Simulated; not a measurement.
Collinear states of Zr2Ni

The calculation used an electronic-structure code, DFT r2SCAN, scalar-relativistic, plane waves, PAW.

```xyz
6
Lattice="-3.2385 3.2385 2.6205 3.2385 -3.2385 2.6205 3.2385 3.2385 -2.6205" Properties=species:S:1:pos:R:3 pbc="T T T"
Zr    4.2936    1.0551    0.0000
Zr    2.1834    1.0551    2.6205
Zr   -1.0551    2.1834    2.6205
Zr    1.0551    2.1834    0.0000
Ni    0.0000    0.0000    3.9307
Ni    0.0000    0.0000    1.3102
```

| Item | Value |
| --- | --- |
| plane-wave cutoff | 500 eV |
| Γ-centred k-mesh | 10×10×10 |
| occupation rule | Gaussian smearing, 0.1 eV |
| list of starting moments (μB, in atom order) | 0 0 0 0 3.5 3.5 |
| check for lower electronic states after the SCF | off |

All runs keep this geometry, which isn't relaxed for the lowest state (largest force there 0.117 eV/Å, pressure -0.3 GPa) and needn't be a stable compound; relaxing each order can shift differences of a few meV. Site moments are spin moments in atom-centred spheres that scale with the neighbour distance. The states are those that the runs reached from these starts; a lower one can exist. No antiferromagnetic start is among these.

Starts tried: no spin; large parallel starting moments. Which state comes out lowest, and what are the moments?

All starts lose their moments; the cell is non-magnetic at this level.

| start | ends | energy above lowest (meV/atom) | site moments (μB) | gap on mesh (eV) | P (GPa) |
| --- | --- | --- | --- | --- | --- |
| no spin | non-magnetic | 0.00 | none over 0.05 | metal | -0.3 |
| large parallel starting moments | non-magnetic | 0.00 | none over 0.05 | metal | -0.3 |

Cost: 2 runs of about 10 core-minutes in all, on Arm Neoverse V1 (shared hosts).